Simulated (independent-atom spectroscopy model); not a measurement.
# X-ray reflectivity of Pd / Si

Model calculation of the specular X-ray reflectivity by Parratt recursion with Névot-Croce roughness and Henke factors; no beam divergence or background; θ is the grazing angle of incidence, not 2θ. Photon energy 8047.8 eV; layers from the top.

```
layer  density (g/cm³)  thickness (nm)  roughness of its top (nm)
   Pd            11.95            1.98                       0.41
   Si             2.33       substrate                       0.66
```

(θ (°), log₁₀ R): (0.100, -0.02), (0.150, -0.04), (0.200, -0.06), (0.250, -0.39), (0.300, -0.61), (0.350, -0.78), (0.400, -0.92), (0.450, -1.05), (0.500, -1.17), (0.550, -1.28), (0.600, -1.39), (0.650, -1.49), (0.700, -1.59), (0.750, -1.69), (0.800, -1.79), (0.850, -1.89), (0.900, -1.99), (0.950, -2.08), (1.000, -2.18), (1.050, -2.28), (1.100, -2.38), (1.150, -2.49), (1.200, -2.59), (1.250, -2.70), (1.300, -2.80), (1.350, -2.91), (1.400, -3.02), (1.450, -3.14), (1.500, -3.25), (1.550, -3.37), (1.600, -3.49), (1.650, -3.61), (1.700, -3.73), (1.750, -3.85), (1.800, -3.98), (1.850, -4.10), (1.900, -4.21), (1.950, -4.32), (2.000, -4.43), (2.050, -4.53)

The reflectivity stays below one half from 0.25° on. Away from its ends the grid shows no minima deeper than 0.02 in log₁₀ R, and log₁₀ R is -4.5 at 2.05°.
